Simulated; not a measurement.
# How far is this CoSi₄Ru₃ from the hull?

These are results of an electronic-structure code, DFT PBE, scalar-relativistic, plane waves, PAW, not measurements. Settings: cutoff 420 eV, Γ-centred meshes spaced at most about 0.3 Å⁻¹, and about 0.25 Å⁻¹ or finer for metals (2π included), Gaussian smearing. Spin is collinear in cells that carry moments; the others ran without spin or lost their moments.

Energies over the elements count from the elements' standard structures at the same level, with no fitted energy shifts.

Temperature and zero-point effects are left out. The magnetic state reached may not be the lowest.

The competitors are the elements and 13 reference phases of this chemical system (from databases or known types, among them Co2Si, Co3Ru, Co3Si, Co4Ru, CoRu, CoSi, CoSi2, CoSi3), relaxed at the same level; other known phases may be missing.

The candidate was reached from: Ru/Co ordered on a cell of SiRu.

```xyz
8
Lattice="5.7952 0.0000 0.0000 0.0000 5.7952 0.0000 0.0000 0.0000 2.9241" Properties=species:S:1:pos:R:3 pbc="T T T"
Si    4.3153    4.3153    1.4620
Si    4.3153    1.4799    1.4620
Si    1.4799    4.3153    1.4620
Si    1.4799    1.4799    1.4620
Co    2.8976    2.8976    0.0000
Ru    0.0000    0.0000    0.0000
Ru    0.0000    2.8976    0.0000
Ru    2.8976    0.0000    0.0000
```

The lowest competing mixture at this composition:

```json
{"phase": "CoSi", "space group": "P2_13 (No. 198)", "source": "Materials Project", "share of atoms": "0.2500", "ΔE_f (eV/atom)": "-0.606"}
{"phase": "SiRu", "space group": "P2_13 (No. 198)", "source": "Materials Project", "share of atoms": "0.7500", "ΔE_f (eV/atom)": "-0.633"}
```

Task: What are the hull's energy here, the candidate's formation energy and its margin?

Result: The hull lies at -0.626 eV/atom, the weighted sum of the last column. The candidate has -0.533 eV/atom, which is 93 meV/atom above it. The candidate matches no cell in the subsets of the Crystallography Open Database and the Materials Project at hand. It is metastable at best. Checks: no imaginary mode on a 1×1×4 q mesh. It carries parallel moments up to 0.6 μB.
